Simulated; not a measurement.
Starting cell, Ag$_{2}$S (anti-fluorite):

```
Ag2S
1.0
    0.00000     6.08973     6.08973
    3.04486     0.00000     3.04486
    3.04486     3.04486     0.00000
S Ag
2 4
Cartesian
  0.00000   0.00000   0.00000
  3.04486   6.08973   3.04486
  1.52243   1.52243   1.52243
  1.52243   4.56730   4.56730
  4.56730   4.56730   4.56730
  4.56730   7.61216   7.61216
```

The atoms are displaced by Q × the pattern below (from a DFPT mode at L = (0.5, 0.0, 0.0), largest move 1; Q in Å), at fixed cell. It is one choice among 2 degenerate patterns. (q is in reciprocal vectors of the primitive cell; the cell shown is doubled to hold the pattern.)

| atom | x | y | z |
|---|---|---|---|
| S1 | 0.285 | -0.520 | 0.805 |
| S2 | -0.285 | 0.520 | -0.805 |
| Ag3 | -0.043 | 0.079 | -0.123 |
| Ag4 | 0.043 | -0.079 | 0.123 |
| Ag5 | 0.043 | -0.079 | 0.123 |
| Ag6 | -0.043 | 0.079 | -0.123 |

The numbers are results of PBEsol (plane waves to 420 eV, PAW, scalar-relativistic), not measurements. k mesh 13×13×13 (Γ-centred), Fermi-Dirac smearing 0.05 eV. E stands for the smeared free energy. With partly filled bands, energies and forces of such displacements shift with the k mesh and the smearing. Ag2S was placed on the fluorite prototype; in this space group it isn't among the measured cells at hand, so whether it has been observed is unchecked; the measured ambient cells at hand have space group No. 14. Ag2S was relaxed with its symmetry unable to fall. At this level the bands of Ag2S touch or barely overlap. ΔE is measured from the undisplaced structure. The last digit holds for this mesh only.

```tsv
Q (Å)	ΔE (meV/cell)
-0.180	124.1
-0.150	83.4
-0.120	withheld
-0.090	28.6
-0.060	12.5
-0.030	3.1
0.000	0.0
0.030	3.1
0.060	12.5
0.090	28.6
0.120	withheld
0.150	83.4
0.180	124.1
```

Q: Fit an even polynomial form (powers 2, 4) to the given rows and predict ΔE at Q = 0.120.

A: Least squares on the 11 given rows: ΔE = (3428)·Q² + (12400)·Q⁴, in meV/cell with Q in Å; root-mean-square residual 0.01 meV/cell. At 0.120 the fit gives 51.9 meV/cell; the calculation gives 51.9 meV/cell, the same to the digits shown. The quadratic term alone would give 49.4 meV/cell.

(For displaced atoms, the force is minus the slope of the energy, and its curvature is a force constant, which sets phonon frequencies.)
